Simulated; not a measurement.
A run. Input:

Input:
```yaml
crystal:
  lattice:
    - [1.4933050692, -4.5814100178, 0.0]
    - [1.4933050692, 4.5814100178, 0.0]
    - [0.0, 0.0, 4.1212219701]
  atoms:
    - { symbol: Al, position: [0.5927537284, 0.4072462716, 0.25] }
    - { symbol: Ru, position: [0.8637457422, 0.1362542578, 0.25] }
    - { symbol: Al, position: [0.4072462716, 0.5927537284, 0.75] }
    - { symbol: Ru, position: [0.1362542578, 0.8637457422, 0.75] }
kpoints:
  mp_grid: { grid: [14, 14, 10] }
basis: { xc_grid: 2 }
hamiltonian:
  xc: pbe
  pseudopotentials: { kind: paw }
scf:
  occupations: { method: gaussian, width: 0.1 }
relax:
  f_tol: 0.01
  max_steps: 60
  cell: { stress_tol: 0.015 }
output: { eigenvalues: true }
```

Output (shortened):

```
Pseudopotential: Al, paw, valence charge 3
Pseudopotential: Ru, paw, valence charge 16
Functional definition: PBE
Crystal: 4 atoms, lattice volume = 56.390 Å³
Basis set: ecut = 420 eV, 1107 PW (Γ), exchange–correlation on 72×72×60 points (8 copies of the dense FFT grid, shifted against one another)
Bands: 23, of which v1, the nominal top of the filled ones, is band 19 counted from 1 (18 counted from 0)
Symmetry: 8 space group operations
Space group: Cmcm (ITA 63), of the structure as read, at distance tolerance 3.8e-5 Å
k-points: 342 of 1960
SCF iter   1: F=—  HF=-12834.125897 eV  |F-HF|=—  |Δ(HF+E_count)|=         —  Δρ=6.61e-3  dr2=7.77e-3  ethr=1.77e-3  ⟨swp⟩=5.4  Hψ=34526  notcnv=0
preconditioner: auto → Kerker (q_TF=auto, 2.555 Å⁻¹)
SCF iter   2: F=—  HF=-12834.125018 eV  |F-HF|=—  |Δ(HF+E_count)|=   8.79e-4  Δρ=3.30e-3  dr2=2.31e-3  ethr=2.05e-5  ⟨swp⟩=1.8  Hψ=11933  notcnv=0
SCF iter   3: F=—  HF=-12834.124617 eV  |F-HF|=—  |Δ(HF+E_count)|=   4.01e-4  Δρ=3.89e-4  dr2=6.38e-5  ethr=6.08e-6  ⟨swp⟩=2.3  Hψ=14153  notcnv=0
SCF iter   4: F=—  HF=-12834.124562 eV  |F-HF|=—  |Δ(HF+E_count)|=   5.45e-5  Δρ=6.94e-5  dr2=3.34e-6  ethr=1.68e-7  ⟨swp⟩=2.2  Hψ=12212  notcnv=0
SCF iter   5: F=—  HF=-12834.124561 eV  |F-HF|=—  |Δ(HF+E_count)|=   7.98e-7  Δρ=1.85e-5  dr2=2.41e-7  ethr=8.79e-9  ⟨swp⟩=2.5  Hψ=12132  notcnv=0
SCF iter   6: F=-12834.124561 eV  HF=-12834.124561 eV  |F-HF|=7.78e-9  |Δ(HF+E_count)|=   4.79e-8  Δρ=4.89e-6  dr2=1.27e-8  ethr=2.63e-10  ⟨swp⟩=4.7  Hψ=29992  notcnv=0
SCF 1 converged in 6 iterations: F = -12834.124561 eV  dr2 = 1.27e-8
relax step   1: F+E_penalty+E_count = -12834.12456139 eV  Δ(F+E_penalty+E_count) = +0.000e0 eV  max|allowed force component| = 6.176e-3 eV/Å  Δτ_max = 0.0000 Å  P = -0.006 GPa  Ω = 56.390 Å³  (6 SCF iters, dr2 threshold 1.00e-7 eV, accepted)
Crystal: 4 atoms, lattice volume = 56.389 Å³
iter 1 solved again at ethr=1.45e-8 eV; its pass at ethr=3.10e-3 eV (dr2=5.52e-6 eV) is discarded
SCF iter   1: F=—  HF=-12834.124620 eV  |F-HF|=—  |Δ(HF+E_count)|=         —  Δρ=1.77e-4  dr2=6.39e-6  ethr=1.45e-8  ⟨swp⟩=2.0  Hψ=38168  notcnv=0
preconditioner: auto → Kerker (q_TF=auto, 2.555 Å⁻¹)
SCF iter   2: F=—  HF=-12834.124572 eV  |F-HF|=—  |Δ(HF+E_count)|=   4.87e-5  Δρ=9.44e-5  dr2=1.90e-6  ethr=1.45e-8  ⟨swp⟩=2.0  Hψ=12576  notcnv=0
SCF iter   3: F=—  HF=-12834.124572 eV  |F-HF|=—  |Δ(HF+E_count)|=   1.58e-7  Δρ=1.26e-5  dr2=6.96e-8  ethr=5.00e-9  ⟨swp⟩=2.5  Hψ=12984  notcnv=0
iter 4 did not close the SCF: its close was put off for the readings that it lacked (scf_convergence_deferred on its scf_iter line)
SCF iter   4: F=-12834.124572 eV  HF=-12834.124572 eV  |F-HF|=1.05e-9  |Δ(HF+E_count)|=   1.30e-8  Δρ=2.18e-6  dr2=2.26e-9  ethr=1.83e-10  ⟨swp⟩=2.4  Hψ=11881  notcnv=0
iter 5 did not close the SCF: its close was put off for the readings that it lacked (scf_convergence_deferred on its scf_iter line)
SCF iter   5: F=-12834.124572 eV  HF=-12834.124572 eV  |F-HF|=1.24e-10  |Δ(HF+E_count)|=  2.98e-10  Δρ=5.17e-7  dr2=1.88e-10  ethr=5.94e-12  ⟨swp⟩=2.1  Hψ=13089  notcnv=0
SCF iter   6: F=-12834.124572 eV  HF=-12834.124572 eV  |F-HF|=3.64e-12  |Δ(HF+E_count)|=  4.73e-11  Δρ=1.50e-7  dr2=9.91e-12  ethr=1.00e-12  ⟨swp⟩=2.0  Hψ=24234  notcnv=0
SCF 2 converged in 6 iterations: F = -12834.124572 eV  dr2 = 9.91e-12
relax step   2: F+E_penalty+E_count = -12834.12457184 eV  Δ(F+E_penalty+E_count) = -1.045e-5 eV  max|allowed force component| = 1.783e-3 eV/Å  Δτ_max = 0.0009 Å  P = +0.008 GPa  Ω = 56.389 Å³  energy of the carried Pulay correction = +6.713e-7 eV  (6 SCF …
Crystal: 4 atoms, lattice volume = 56.392 Å³
iter 1 solved again at ethr=1.04e-9 eV; its pass at ethr=3.10e-3 eV (dr2=3.94e-7 eV) is discarded
SCF iter   1: F=—  HF=-12834.124618 eV  |F-HF|=—  |Δ(HF+E_count)|=         —  Δρ=1.91e-5  dr2=1.81e-7  ethr=1.04e-9  ⟨swp⟩=2.2  Hψ=38911  notcnv=0
preconditioner: auto → Kerker (q_TF=auto, 2.555 Å⁻¹)
SCF iter   2: F=—  HF=-12834.124571 eV  |F-HF|=—  |Δ(HF+E_count)|=   4.71e-5  Δρ=1.08e-5  dr2=6.87e-8  ethr=4.75e-10  ⟨swp⟩=2.0  Hψ=11411  notcnv=0
iter 3 did not close the SCF: its close was put off for the readings that it lacked (scf_convergence_deferred on its scf_iter line)
SCF iter   3: F=-12834.124571 eV  HF=-12834.124571 eV  |F-HF|=1.04e-10  |Δ(HF+E_count)|=   1.62e-8  Δρ=1.54e-6  dr2=7.52e-10  ethr=1.81e-10  ⟨swp⟩=2.0  Hψ=11450  notcnv=0
iter 4 did not close the SCF: its close was put off for the readings that it lacked (scf_convergence_deferred on its scf_iter line)
SCF iter   4: F=-12834.124571 eV  HF=-12834.124571 eV  |F-HF|=3.27e-11  |Δ(HF+E_count)|=  4.18e-11  Δρ=4.54e-7  dr2=1.06e-10  ethr=1.98e-12  ⟨swp⟩=2.5  Hψ=14413  notcnv=0
iter 5 did not close the SCF: its close was put off for the readings that it lacked (scf_convergence_deferred on its scf_iter line)
SCF iter   5: F=-12834.124571 eV  HF=-12834.124571 eV  |F-HF|=0.00e0  |Δ(HF+E_count)|=  1.82e-11  Δρ=9.52e-8  dr2=4.32e-12  ethr=1.00e-12  ⟨swp⟩=1.0  Hψ=7866  notcnv=0
SCF iter   6: F=-12834.124571 eV  HF=-12834.124571 eV  |F-HF|=0.00e0  |Δ(HF+E_count)|=  3.64e-12  Δρ=1.94e-8  dr2=2.10e-13  ethr=1.00e-12  ⟨swp⟩=1.7  Hψ=18536  notcnv=0
SCF 3 converged in 6 iterations: F = -12834.124571 eV  dr2 = 2.10e-13
relax step   3: F+E_penalty+E_count = -12834.12457101 eV  Δ(F+E_penalty+E_count) = +8.261e-7 eV  max|allowed force component| = 7.932e-4 eV/Å  Δτ_max = 0.0001 Å  P = -0.002 GPa  Ω = 56.392 Å³  energy of the carried Pulay correction = -7.613e-7 eV  (6 SCF …
Crystal: 4 atoms, lattice volume = 56.392 Å³
iter 1 solved again at ethr=7.48e-8 eV; its pass at ethr=3.10e-3 eV (dr2=2.84e-5 eV) is discarded
SCF iter   1: F=—  HF=-12834.124619 eV  |F-HF|=—  |Δ(HF+E_count)|=         —  Δρ=1.87e-6  dr2=1.50e-9  ethr=7.48e-8  ⟨swp⟩=3.0  Hψ=55712  notcnv=0
preconditioner: auto → Kerker (q_TF=auto, 2.555 Å⁻¹)
SCF iter   2: F=—  HF=-12834.124571 eV  |F-HF|=—  |Δ(HF+E_count)|=   4.74e-5  Δρ=7.58e-7  dr2=2.08e-10  ethr=3.94e-12  ⟨swp⟩=3.1  Hψ=19127  notcnv=0
SCF iter   3: F=—  HF=-12834.124571 eV  |F-HF|=—  |Δ(HF+E_count)|=  4.73e-11  Δρ=5.25e-7  dr2=1.04e-10  ethr=1.00e-12  ⟨swp⟩=1.0  Hψ=7866  notcnv=0
SCF iter   4: F=—  HF=-12834.124571 eV  |F-HF|=—  |Δ(HF+E_count)|=  2.91e-11  Δρ=2.93e-7  dr2=3.66e-11  ethr=1.00e-12  ⟨swp⟩=1.0  Hψ=7866  notcnv=0
SCF iter   5: F=—  HF=-12834.124571 eV  |F-HF|=—  |Δ(HF+E_count)|=    0.00e0  Δρ=2.15e-7  dr2=2.01e-11  ethr=1.00e-12  ⟨swp⟩=1.0  Hψ=7866  notcnv=0
SCF iter   6: F=—  HF=-12834.124571 eV  |F-HF|=—  |Δ(HF+E_count)|=  3.64e-12  Δρ=1.34e-7  dr2=7.76e-12  ethr=1.00e-12  ⟨swp⟩=1.0  Hψ=7866  notcnv=0
iter 7 did not close the SCF: its close was put off for the readings that it lacked (scf_convergence_deferred on its scf_iter line)
SCF iter   7: F=-12834.124571 eV  HF=-12834.124571 eV  |F-HF|=3.64e-12  |Δ(HF+E_count)|=  3.64e-12  Δρ=7.97e-8  dr2=2.77e-12  ethr=1.00e-12  ⟨swp⟩=1.0  Hψ=7866  notcnv=0
iter 8 did not close the SCF: its close was put off for the readings that it lacked (scf_convergence_deferred on its scf_iter line)
SCF iter   8: F=-12834.124571 eV  HF=-12834.124571 eV  |F-HF|=1.82e-12  |Δ(HF+E_count)|=    0.00e0  Δρ=4.75e-8  dr2=9.80e-13  ethr=1.00e-12  ⟨swp⟩=1.0  Hψ=7866  notcnv=0
iter 9 did not close the SCF: its close was put off for the readings that it lacked (scf_convergence_deferred on its scf_iter line)
SCF iter   9: F=-12834.124571 eV  HF=-12834.124571 eV  |F-HF|=0.00e0  |Δ(HF+E_count)|=  1.82e-12  Δρ=9.73e-9  dr2=4.19e-14  ethr=1.00e-12  ⟨swp⟩=1.0  Hψ=7866  notcnv=0
iter 10 did not close the SCF: its close was put off for the readings that it lacked (scf_convergence_deferred on its scf_iter line)
SCF iter  10: F=-12834.124571 eV  HF=-12834.124571 eV  |F-HF|=1.82e-12  |Δ(HF+E_count)|=  1.82e-12  Δρ=3.00e-10  dr2=4.99e-17  ethr=1.00e-12  ⟨swp⟩=1.0  Hψ=7866  notcnv=0
SCF iter  11: F=-12834.124571 eV  HF=-12834.124571 eV  |F-HF|=1.82e-12  |Δ(HF+E_count)|=  1.82e-12  Δρ=2.34e-10  dr2=3.60e-17  ethr=1.00e-12  ⟨swp⟩=2.0  Hψ=21546  notcnv=0
SCF 4 converged in 11 iterations: F = -12834.124571 eV  dr2 = 3.60e-17
relax step   4: F+E_penalty+E_count = -12834.12457139 eV  Δ(F+E_penalty+E_count) = -3.728e-7 eV  max|allowed force component| = 7.920e-4 eV/Å  Δτ_max = 0.0000 Å  P = -0.002 GPa  Ω = 56.392 Å³  stress off target by 4.28e-3 GPa  SCF on the basis re-selected at …
basis re-selected at this cell: Δ(F+E_penalty+E_count) = -3.728e-7 eV, ΔP = +0.000 GPa vs the last step
the relaxation is at rest under the 8 symmetry operations that the run kept from its start: a minimum is not shown …
SCF converged after 11 iterations
Stability not checked: this state was not tested for a lower state beside it, because too few of the mixer's solves of this state at the end of the SCF gave a …
Free energy (F): -12834.124571 eV
Harris-Foulkes:  -12834.124571 eV  (|F-HF|=1.82e-12)
Internal energy: -12834.106398 eV  (E = F + TS)
E sigma→0 (E₀):  -12834.115485 eV
Entropy (-TS):   -0.018174 eV (-4.543 meV/atom)
Fermi energy:    15.242771 eV
--- Per-component energies (eV) ---
  E_band       = -278.054121
  E_kinetic    = 1083.709655
  E_local      = -3684.537139  (includes V_loc(G=0)·N_el)
  E_nonlocal   = 710.763251
  E_hartree    = 1302.688905
  E_xc         = -462.823482
  E_vxc        = -539.172349  (∫ρ·V_xc dr)
  E_paw        = -7858.857319  (= ΣΔE_a)
  E_vpaw       = -454.194982  (= ΣTr[D̂ρ^β])
  E_aug_tail   = -0.000367  (compensation charges beyond the density's cutoff)
  E_ewald      = -3925.049903
  E_smearing   = -0.018174  (= −TS)
  E_closure    =  0.000000  (closes the sum)
  Σ components = -12834.124571   (vs F -12834.124571, Δ=0.00e0)
  [band-id]    e_kinetic+e_local+e_nonlocal+2·e_hartree+e_vxc+e_vpaw+e_augmentation_tail = -278.054121   (vs E_band -278.054121, Δ=-1.11e-7)
--- Forces (eV/Å), atoms counted from 1 ---
  atom   1  Al     0.00000000    -0.00075644     0.00000000
  atom   2  Ru     0.00000000     0.00079199     0.00000000
  atom   3  Al     0.00000000     0.00075644     0.00000000
  atom   4  Ru     0.00000000    -0.00079199     0.00000000
  max |Σ_I F_I| component: 0.00e0 eV/Å
--- Stress (GPa, compression-positive) ---
       -0.004279       0.000000       0.000000
        0.000000       0.001226       0.000000
        0.000000       0.000000      -0.002833
  P = ⅓ Tr σ = -0.0020 GPa (-0.020 kbar)
--- Band table (eV; the first three rows and the last of 342) ---
  k-point 0: bands = ["-56.7560", "-56.7429", "-26.8594", "-26.8380", "-26.7602", "-26.7589", "-26.6906", "-26.6789", "5.6443", "9.3057", "11.6390", "11.7695", "12.2954", "13.2175", "14.4072", "14.5232", "14.5268", "14.6752", "14.6768", "14.7590", "15.5124", …
  k-point 1: bands = ["-56.7557", "-56.7432", "-26.8570", "-26.8366", "-26.7626", "-26.7614", "-26.6903", "-26.6792", "5.7426", "9.3373", "11.4969", "11.8366", "12.2972", "13.1080", "14.2134", "14.3339", "14.4089", "14.6858", "14.7281", "14.9333", "15.7114", …
  k-point 2: bands = ["-56.7547", "-56.7441", "-26.8500", "-26.8327", "-26.7694", "-26.7685", "-26.6894", "-26.6800", "6.0329", "9.3617", "11.2407", "11.9202", "12.2710", "12.8831", "13.9836", "14.0053", "14.1606", "14.5038", "14.9681", "15.1533", "16.1730", …
  k-point 341: bands = ["-56.7492", "-56.7492", "-26.8638", "-26.8638", "-26.7520", "-26.7520", "-26.6847", "-26.6847", "8.7114", "8.7114", "10.4702", "10.4702", "12.3945", "12.3945", "13.5601", "13.5601", "14.3251", "14.3251", "14.7006", "14.7006", …
--- Relaxed structure (3 steps of the walk, 3 accepted, 1 SCFs on fresh bases) ---
  F+E_penalty+E_count = -12834.12457139 eV   max|allowed force component| = 7.920e-4 eV/Å   (the final SCF, on the basis selected at the relaxed cell)
  cell:  # Å, volume = 56.3922 Å³
    - [1.4932481561797935, -4.581423207988366, 0.0]
    - [1.4932481561797935, 4.581423207988366, 0.0]
    - [0.0, 0.0, 4.121513442743025]
  atoms:
    - { symbol: Al, position: [0.5928519611409625, 0.4071480388590375, 0.25] }
    - { symbol: Ru, position: [0.8638455981399962, 0.13615440186000377, 0.25] }
    - { symbol: Al, position: [0.4071480388590375, 0.5928519611409625, 0.7500000000000001] }
    - { symbol: Ru, position: [0.13615440186000377, 0.8638455981399962, 0.7500000000000001] }
```

Cost: roughly 80 core-seconds on shared cores.

The start of the workflow was typed in or built on a structure type; neither database checked (COD, Materials Project) lists it. COD files the formula under space group No. 221, so this cell is another polymorph or a model. Its standing as an ambient phase is unchecked. The cell was relaxed with PBE under the symmetry of its start; its stability against distortions is not shown here. The run is not spin-polarised. Spin–orbit coupling is left out wherever it is not named.

Potentials: the later of the program's two PAW sets.

The program is a plane-wave DFT code.
